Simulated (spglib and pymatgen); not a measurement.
```cif
data_Ge4La2Ru4
_chemical_formula_sum 'La2 Ge4 Ru4'
_space_group_name_H-M_alt 'I4/mmm'
_space_group_IT_number 139
_space_group_name_Hall '-I 4 2'
_cell_length_a 4.30888
_cell_length_b 4.30888
_cell_length_c 10.14147
_cell_angle_alpha 90.000
_cell_angle_beta 90.000
_cell_angle_gamma 90.000
loop_
_atom_site_label
_atom_site_type_symbol
_atom_site_symmetry_multiplicity
_atom_site_Wyckoff_symbol
_atom_site_fract_x
_atom_site_fract_y
_atom_site_fract_z
_atom_site_occupancy
La1 La 2 a 0.00000 0.00000 0.00000 1
Ge1 Ge 4 e 0.00000 0.00000 0.36268 1
Ru1 Ru 4 d 0.00000 0.50000 0.25000 1
```

### Question
What layers does a cut along (001) meet, and what is the surface unit cell?

### Answer
Surface mesh 4.309 Å × 4.309 Å, angle 90.0°, area 18.57 Å². The stacking repeats (up to a lateral shift) every 5.071 Å. Layers (atoms within 0.1 Å grouped), per mesh:

| layer | height (Å) | atoms | gap to next (Å) |
|---|---|---|---|
| 1 | 0.00 | Ge | 1.14 |
| 2 | 1.14 | Ru2 | 1.14 |
| 3 | 2.29 | Ge | 1.39 |
| 4 | 3.68 | La | 1.39 |

Coordinates from mp-19900 of the Materials Project (computed, not measured). By spglib and pymatgen, symprec 0.01 Å.
